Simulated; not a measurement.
Input:

Input:
```yaml
crystal:
  lattice:
    - [4.3026821703, 0.0, 0.0]
    - [-2.1513410852, 3.7262320639, 0.0]
    - [0.0, 0.0, 7.1290977643]
  atoms:
    - { symbol: Sr, position: [0.3333333333, 0.6666666667, 0.25] }
    - { symbol: Sr, position: [0.6666666667, 0.3333333333, 0.75] }
kpoints:
  mp_grid: { grid: [11, 11, 6] }
  band_path:
    path:
      - [[0.0, 0.0, 0.0], [0.5, 0.0, 0.0], [0.3333333333, 0.3333333333, 0.0], [0.0, 0.0, 0.0], [0.0, 0.0, 0.5], [0.5, 0.0, 0.5], [0.3333333333, 0.3333333333, 0.5], [0.0, 0.0, 0.5]]  # Γ-M-K-Γ-A-L-H-A
      - [[0.5, 0.0, 0.5], [0.5, 0.0, 0.0]]  # L-M
      - [[0.3333333333, 0.3333333333, 0.5], [0.3333333333, 0.3333333333, 0.0]]  # H-K
    npoints: 12
hamiltonian:
  xc: r2scan
  pseudopotentials: { paw: { folder: ./paw }, kind: paw }
scf:
  n_extra_bands: 8
  convergence: { dr2_threshold: 0.0000000001 }
  occupations: { method: gaussian, width: 0.1 }
checkpoint: { write: metal.run }
output:
  forces: true
  stress: true
  eigenvalues: true
  cutoff_correction: 700 eV
  dos:
    e_range: [-15.0, 12.0]
    de: 0.05
    nscf_kmesh: { grid: [17, 17, 9] }
    projected: { site_lists: { cell: [Sr] } }
```

Output (shortened):

```
Pseudopotential: Sr, paw, valence charge 10
Functional definition: r2SCAN
Crystal: 2 atoms, lattice volume = 114.299 Å³
Basis set: ecut = 500 eV, 2899 PW (Γ), exchange–correlation on 128×128×216 points (64 copies of the dense FFT grid, shifted against one another)
Bands: 18, of which v1, the nominal top of the filled ones, is band 10 counted from 1 (9 counted from 0)
Symmetry: 24 space group operations
Space group: P63/mmc (ITA 194), of the structure as read, at distance tolerance 4.9e-5 Å
k-points: 64 of 726
iter 1 solved again at ethr=2.54e-4 eV; its pass at ethr=3.10e-3 eV (dr2=5.08e-2 eV) is discarded
SCF iter   1: F=—  HF=-7110.132049 eV  |F-HF|=—  |Δ(HF+E_count)|=         —  Δρ=6.26e-3  dr2=5.15e-2  dr2_τ=4.74e-3  ethr=2.54e-4  ⟨swp⟩=1.2  Hψ=10495  notcnv=0
preconditioner: auto → Kerker (q_TF=auto, 2.040 Å⁻¹)
SCF iter   2: F=—  HF=-7110.242039 eV  |F-HF|=—  |Δ(HF+E_count)|=   1.10e-1  Δρ=4.51e-3  dr2=3.48e-2  dr2_τ=7.84e-4  ethr=2.54e-4  ⟨swp⟩=3.0  Hψ=2176  notcnv=0
SCF iter   3: F=—  HF=-7110.261950 eV  |F-HF|=—  |Δ(HF+E_count)|=   1.99e-2  Δρ=1.11e-3  dr2=3.35e-3  dr2_τ=8.40e-5  ethr=1.74e-4  ⟨swp⟩=2.4  Hψ=1942  notcnv=0
SCF iter   4: F=—  HF=-7110.263014 eV  |F-HF|=—  |Δ(HF+E_count)|=   1.06e-3  Δρ=3.73e-4  dr2=2.82e-4  dr2_τ=2.99e-6  ethr=1.68e-5  ⟨swp⟩=2.8  Hψ=1783  notcnv=0
SCF iter   5: F=—  HF=-7110.263010 eV  |F-HF|=—  |Δ(HF+E_count)|=   3.63e-6  Δρ=8.30e-5  dr2=1.42e-5  dr2_τ=7.77e-7  ethr=1.41e-6  ⟨swp⟩=3.0  Hψ=1723  notcnv=0
SCF iter   6: F=—  HF=-7110.263020 eV  |F-HF|=—  |Δ(HF+E_count)|=   9.52e-6  Δρ=2.24e-5  dr2=1.10e-6  dr2_τ=1.81e-8  ethr=7.09e-8  ⟨swp⟩=2.2  Hψ=1389  notcnv=0
SCF iter   7: F=—  HF=-7110.263015 eV  |F-HF|=—  |Δ(HF+E_count)|=   4.61e-6  Δρ=4.02e-6  dr2=4.57e-8  dr2_τ=1.91e-9  ethr=5.52e-9  ⟨swp⟩=2.0  Hψ=1295  notcnv=0
SCF iter   8: F=—  HF=-7110.263015 eV  |F-HF|=—  |Δ(HF+E_count)|=   9.26e-9  Δρ=1.08e-6  dr2=1.97e-9  dr2_τ=7.62e-11  ethr=2.29e-10  ⟨swp⟩=2.9  Hψ=1854  notcnv=0
SCF iter  10: F=-7110.263015 eV  HF=-7110.263015 eV  |F-HF|=1.00e-11  |Δ(HF+E_count)|=  4.91e-11  Δρ=6.83e-8  dr2=5.79e-12  dr2_τ=2.01e-13  ethr=1.00e-12  ⟨swp⟩=5.8  Hψ=4557  notcnv=0
SCF 1 converged in 10 iterations: F = -7110.263015 eV  dr2 = 5.79e-12
NSCF: frozen V_eff on 111 k-points
NSCF: frozen V_eff on 165 k-points
SCF converged after 10 iterations
Free energy (F): -7110.263015 eV
Harris-Foulkes:  -7110.263015 eV  (|F-HF|=1.00e-11)
Internal energy: -7110.255323 eV  (E = F + TS)
E sigma→0 (E₀):  -7110.259169 eV
Entropy (-TS):   -0.007692 eV (-3.846 meV/atom)
Estimated correction to a cutoff of 700 eV: -0.001137 eV
Fermi energy:    4.885073 eV
--- Per-component energies (eV) ---
  E_band       = -292.373528
  E_kinetic    = 458.370423
  E_local      = -1599.388227  (includes V_loc(G=0)·N_el)
  E_nonlocal   = 466.985431
  E_hartree    = 392.566291
  E_xc         = -323.999639
  E_vxc        = -332.505948  (∫ρ·V_xc dr)
  E_paw        = -5424.823264  (= ΣΔE_a)
  E_vpaw       = -88.706815  (= ΣTr[D̂ρ^β])
  E_aug_tail   = -0.000014  (compensation charges beyond the density's cutoff)
  E_vtau       = 17.739037  (kinetic-family band-sum trace: ∫τ·v_τ [+ j·A + Jᵃ·Aᵃ] dr)
  E_ewald      = -1079.674251
  E_core_change = -0.292072  (= ΣΔE_core)
  E_smearing   = -0.007692  (= −TS)
  E_closure    = 0.000000  (closes the sum)
  Σ components = -7110.263015   (vs F -7110.263015, Δ=0.00e0)
  [band-id]    e_kinetic+e_local+e_nonlocal+2·e_hartree+e_vxc+e_vpaw+e_augmentation_tail+e_vtau = -292.373531   (vs E_band -292.373528, Δ=-2.91e-6)
--- Forces (eV/Å), atoms counted from 1 ---
  atom   1  Sr     0.00000000     0.00000000     0.00000000
  atom   2  Sr     0.00000000     0.00000000     0.00000000
  max |Σ_I F_I| component: 9.25e-18 eV/Å
--- Stress (GPa, compression-positive) ---
       -0.000282       0.000000       0.000000
        0.000000      -0.000282       0.000000
        0.000000       0.000000      -0.000833
  P = ⅓ Tr σ = -0.0005 GPa (-0.005 kbar)
--- Band table (eV; the first three rows and the last of 64) ---
  k-point 0: bands = ["-33.1628", "-33.1508", "-14.5947", "-14.4535", "-14.4535", "-14.4308", "-14.4308", "-14.4194", "1.0560", "3.7473", "4.6983", "7.4084", "7.4766", "7.4766", "7.8912", "7.8912", "8.4808", "8.4808"]
  k-point 1: bands = ["-33.1620", "-33.1516", "-14.5832", "-14.4520", "-14.4520", "-14.4323", "-14.4323", "-14.4314", "1.1675", "3.3275", "5.0697", "7.2442", "7.4465", "7.4465", "7.8071", "7.8071", "8.6352", "8.6352"]
  k-point 2: bands = ["-33.1598", "-33.1538", "-14.5518", "-14.4641", "-14.4478", "-14.4478", "-14.4365", "-14.4365", "1.4926", "2.6448", "5.6575", "6.8154", "7.4265", "7.4265", "7.6341", "7.6341", "8.9996", "8.9996"]
  k-point 63: bands = ["-33.1466", "-33.1466", "-14.5763", "-14.5763", "-14.5348", "-14.5348", "-14.4567", "-14.4567", "4.8217", "4.8217", "5.1516", "5.1516", "5.5819", "5.5819", "7.9377", "7.9377", "9.4917", "9.4917"]
```

Cost: around 50 core-seconds (rough) on shared cores.

Space group P6_3/mmc (hcp (Mg type)). The first step of the workflow began from a Materials Project structure, measured or hypothetical; the Crystallography Open Database files this formula in space group No. 194, but the cells were not matched. It is not the phase usual at ambient conditions (space group No. 225). The r²SCAN relaxation kept the symmetry of its start; its stability against distortions is not shown here. Scalar-relativistic: spin–orbit coupling is off unless named, which matters more the heavier the elements.

Potentials: the earlier of the program's two PAW sets. The files were generated under PBE; for other functionals the program regenerates the frozen cores, and for LDA and PBEsol the local potential too.

The program is a plane-wave DFT code.
